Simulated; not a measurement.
Calculated ¹⁷O nuclear quadrupole resonance for Sr₃LiBiO₆

Cell: a Materials Project structure (computed, not necessarily an observed phase).

Space group Cc (No. 9); a = 9.6689, b = 10.1027, c = 6.9907 Å, β = 93.35°.

```
site  Wyckoff  site symmetry       x       y       z
  Li       4a              1  0.4890  0.7390  0.2721
 Sr3       4a              1  0.8226  0.0743  0.6033
 Sr4       4a              1  0.1749  0.0754  0.9003
 Sr5       4a              1  0.5000  0.0990  0.2514
  Bi       4a              1  0.2505  0.2498  0.4990
 O11       4a              1  0.5624  0.6456  0.5450
 O12       4a              1  0.2367  0.1850  0.2085
 O13       4a              1  0.6285  0.9203  0.4236
 O17       4a              1  0.4346  0.3580  0.4510
 O18       4a              1  0.7687  0.8134  0.7921
 O19       4a              1  0.3693  0.0787  0.5794
```

One atom of each set is listed; the run and its k-mesh use a cell of 22 atoms with edges of 6.99, 6.99, 6.99 Å.

Level of theory: DFT, r2SCAN, plane waves and PAW, scalar-relativistic, 500 eV cutoff, Γ-centred 3×3×3 k-points, Fermi–Dirac smearing 0.02 eV.

¹⁷O: I = 5/2, Q = -25.58 mb (year-2017 value). Static lattice, zero field.

Q: At which frequencies do the ¹⁷O NQR lines lie?

A: For I = 5/2 and η = 0 the lines are 3|C_Q|/20 and twice that; η pulls their ratio below 2.

```
site  atoms  V_zz (10²¹ V/m²)  C_Q (MHz)     η  line frequencies (MHz)
 O11      2              8.27      -5.12  0.08             0.773, 1.53
 O12      2              8.63      -5.34  0.11             0.812, 1.60
 O13      2              8.50      -5.26  0.08             0.794, 1.58
 O17      2              8.52      -5.27  0.07             0.795, 1.58
 O18      2              8.17      -5.05  0.11             0.767, 1.51
 O19      2              8.72      -5.40  0.09             0.816, 1.62
```


At this cell the principal stresses reach 5 GPa in size with r2SCAN, which can matter for small gradients. The largest force is 0.5 eV/Å, so the atoms aren't at the calculated equilibrium and relaxing them would move these values. Without spin–orbit coupling the gradients at and beside Bi can be off by some per cent, at some sites by more.

The run behind this (22 atoms in its input) took 2.5 min of wall time on one thread of Intel Xeon Platinum 8375C (Ice Lake). The command was `dft run input.yaml --threads 1 --pin off --max-ram 2560MiB --backend cpu --events-out ev --progress --plain --runs-dir out`. The host was shared, so the time is rough. The program was a development build.
